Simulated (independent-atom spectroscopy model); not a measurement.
## X-ray reflectivity of SnO₂ / Cr / MgO

Calculated: specular X-ray reflectivity by Parratt recursion with Névot-Croce roughness and Henke factors; no beam divergence or background; θ is the grazing angle of incidence, not 2θ. Photon energy 8047.8 eV; layers from the top.

```tsv
layer	density (g/cm³)	thickness (nm)	roughness of its top (nm)
SnO₂	6.32	9.99	0.36
Cr	7.08	2.37	0.79
MgO	3.58	substrate	0.79
```

(θ (°), log₁₀ R): (0.100, -0.02), (0.150, -0.04), (0.200, -0.05), (0.250, -0.08), (0.300, -0.18), (0.350, -0.38), (0.400, -0.78), (0.450, -1.51), (0.500, -2.10), (0.550, -1.80), (0.600, -1.74), (0.650, -1.89), (0.700, -2.23), (0.750, -2.80), (0.800, -3.24), (0.850, -2.89), (0.900, -2.69), (0.950, -2.69), (1.000, -2.84), (1.050, -3.15), (1.100, -3.57), (1.150, -3.79), (1.200, -3.61), (1.250, -3.47), (1.300, -3.47), (1.350, -3.59), (1.400, -3.79), (1.450, -4.03), (1.500, -4.16), (1.550, -4.14), (1.600, -4.11), (1.650, -4.13), (1.700, -4.22), (1.750, -4.36), (1.800, -4.49), (1.850, -4.56), (1.900, -4.58), (1.950, -4.61), (2.000, -4.66), (2.050, -4.75), (2.100, -4.86), (2.150, -4.94), (2.200, -5.00), (2.250, -5.03), (2.300, -5.07), (2.350, -5.13), (2.400, -5.21), (2.450, -5.30), (2.500, -5.38), (2.550, -5.44), (2.600, -5.48), (2.650, -5.53), (2.700, -5.59), (2.750, -5.66), (2.800, -5.73), (2.850, -5.81), (2.900, -5.87), (2.950, -5.93), (3.000, -5.98), (3.050, -6.05)

The reflectivity stays below one half from 0.35° on. Away from its ends the grid shows 4 minima deeper than 0.02 in log₁₀ R, and log₁₀ R is -6.0 at 3.05°.
